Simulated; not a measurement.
## Relaxing PaSi₂ in the MoSi2-type structure

Computed with an electronic-structure code (plane waves, PAW, 420 eV cutoff): PBE, scalar-relativistic, collinear spin, 14×14×14 k-mesh, Gaussian smearing of 0.05 eV; PAW files: the program's generated set soft_2.

The start was a prototype's sites filled with these elements, not a measured cell.

The first cell:

```
Pa Si
1.0
    -1.84997    1.84997    4.52789
     1.84997   -1.84997    4.52789
     1.84997    1.84997   -4.52789
Pa Si
1 2
Direct
  0.00000 0.00000 0.00000
  0.33530 0.33530 0.00000
  0.66470 0.66470 0.00000
```

Starting moments (μB, in the order of the atoms): 2.0, 0.0, 0.0.

The first steps of the search for zero pressure:

| run | level | k-mesh | kind | V (Å³/atom) | P (GPa) | gap on the mesh (eV) |
| --- | --- | --- | --- | --- | --- | --- |
| 1 | PBE | 8×8×8 | fixed cell | 20.66 | -5.5 | metal |
| 2 | PBE | 8×8×8 | shape and atoms relaxed, volume fixed | 20.66 | -10.4 | metal |

At which volume does PBE reach zero pressure?

18.35 Å³/atom, about 11.2 % under the start.

The steps that followed:

| run | level | k-mesh | kind | V (Å³/atom) | P (GPa) | E − E(final) (meV/atom) | gap on the mesh (eV) |
| --- | --- | --- | --- | --- | --- | --- | --- |
| 3 | PBE | 8×8×8 | shape and atoms relaxed, volume fixed | 19.63 | -6.5 | – | metal |
| 4 | PBE | 8×8×8 | shape and atoms relaxed, volume fixed | 18.65 | -1.9 | – | metal |
| 5 | PBE | 8×8×8 | shape and atoms relaxed, volume fixed | 18.32 | 0.1 | – | metal |
| 6 | PBE | 14×14×14 | shape and atoms relaxed, volume fixed | 18.32 | 0.3 | 0.0 | metal |
| 7 | PBE | 14×14×14 | shape and atoms relaxed, volume fixed | 18.35 | 0.1 | 0.0 | metal |

The cell is relaxed to zero pressure at this level.

The final structure (symmetry read at 0.01 Å). Symmetry: I4/mmm, No. 139, tetragonal system. The conventional cell has a = 3.311 Å, b = 3.311 Å, c = 10.047 Å, α = 90.00°, β = 90.00°, γ = 90.00°. Pa (site symmetry 4/mmm) is surrounded by 10 Si at 3.02 to 3.08 Å and 4 Pa at 3.31 Å. Si (site symmetry 4mm) has 4 Si at 2.55 Å as nearest neighbours. (Shells end 15 % past the nearest neighbour.)

| atom | site | symmetry | x | y | z |
| --- | --- | --- | --- | --- | --- |
| Pa | 2a | 4/mmm | 0.0000 | 0.0000 | 0.0000 |
| Si | 4e | 4mm | 0.0000 | 0.0000 | 0.3008 |

None of 5 magnetic starts ended more than 0.5 meV/atom under the solution without spin polarisation. At the final geometry the gap, band path included, is zero (metallic) and no site carries a moment. The equation of state gives B0 = 109 GPa. Against the elements' standard states, run alike and uncorrected, the formation energy is -0.22 eV/atom. The runs in the table took roughly 2.7 core-minutes.

**What lies behind the numbers.**

With 21 valence electrons in the calculation's cell and no magnetic order, the bands, two electrons each, can't all be full or empty: band theory demands a metal. (Only strong correlation, outside this picture, could make a Mott insulator of it.)

These numbers lack spin–orbit coupling. The run wasn't fully tested for a lower electronic state.

Hardware for the timed run behind this: 2 threads of AMD EPYC 9R45 (Zen 5). The host was shared with other jobs. The program was a development build.
